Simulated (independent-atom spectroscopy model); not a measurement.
## Angle-resolved photoemission from 1.9 nm WSe₂ on SiO₂

Model calculation of the angle-resolved photoelectron peak ratio of a uniform film on a substrate, with effective attenuation lengths from TPP-2M inelastic mean free paths (nominal band gaps) corrected for elastic scattering by the single-scattering albedo, Dirac-Hartree-Slater cross sections, magic-angle geometry in the dipole approximation. Angles are from the surface normal. Film WSe₂ (8.62 g/cm³) on SiO₂ (2.2 g/cm³), photon energy 1486.7 eV, peaks W 4d5/2 (film) and O 1s (substrate).

Attenuation lengths: 1.77 nm for the film peak in the film, 1.42 nm for the substrate peak in the film and 2.59 nm in the substrate.

The ratio is R = R∞·[1 − exp(−d/(L_f cos θ))]/exp(−d/(L_s cos θ)), with L_f and L_s the first two lengths and R∞ = 0.7765 the ratio of the bulk signals, which holds the third.

```
emission angle (°)  film/substrate ratio
                 0                  1.94
                10                  2.00
                20                  2.19
                30                  2.58
                40                  3.34
                45                  4.00
                50                  5.03
                55                  6.73
```
